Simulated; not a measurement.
Values for one crystal, relaxed and computed with an electronic-structure code at the PBEsol level (PAW); other levels are named.

```yaml
volume_per_atom: 15.94 Å³
band_gap: 0.77 eV (direct)
Bulk modulus (Birch–Murnaghan fit): 135 GPa
mechanical_stability: stable (all eigenvalues of C positive)
Formation energy from the elements (no fitted shifts): 0.78 eV/atom
zone_centre_stability: no imaginary mode at Γ
hill_bulk_and_shear_moduli: 135 and 87.5 GPa
```

Task: Pick the material that matches.
A. SiCO4, I-4 (Si on 2a, C on 2c, O on 8g)
B. SiC, 6H polytype
C. MgSnO3, cubic perovskite
D. SnC, zinc blende

Result: D, SnC, zinc blende

Space group F-43m (zinc blende). The start of the workflow was typed in or built on a structure type; neither database checked (COD, Materials Project) lists it. Whether it is the stable phase at ambient conditions was not checked. The cell was relaxed with PBEsol under the symmetry of its start. Its formation energy is positive at this level, so the cell may be metastable or incomplete. The references are the lowest solids computed at this level, not always the standard phases. Spin–orbit coupling is left out wherever it is not named.

Potentials: the earlier of the program's two PAW sets. The files were generated under PBE; for other functionals the program regenerates the frozen cores, and for LDA and PBEsol the local potential too.
